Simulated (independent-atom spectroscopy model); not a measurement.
# Angle-resolved photoemission from 5.7 nm AlAs on GaAs

Simulated: angle-resolved photoelectron peak ratio of a uniform film on a substrate, with effective attenuation lengths from TPP-2M inelastic mean free paths (nominal band gaps) corrected for elastic scattering by the single-scattering albedo, Dirac-Hartree-Slater cross sections, magic-angle geometry in the dipole approximation. Angles are from the surface normal. Film AlAs (3.68 g/cm³) on GaAs (5.32 g/cm³), photon energy 1486.7 eV, peaks Al 2s (film) and Ga 2p3/2 (substrate).

Attenuation lengths: 2.62 nm for the film peak in the film, 0.904 nm for the substrate peak in the film and 0.826 nm in the substrate.

The ratio is R = R∞·[1 − exp(−d/(L_f cos θ))]/exp(−d/(L_s cos θ)), with L_f and L_s the first two lengths and R∞ = 0.1103 the ratio of the bulk signals, which holds the third.

```tsv
emission angle (°)	film/substrate ratio
0	53.4
10	59.1
20	81.4
30	147
```
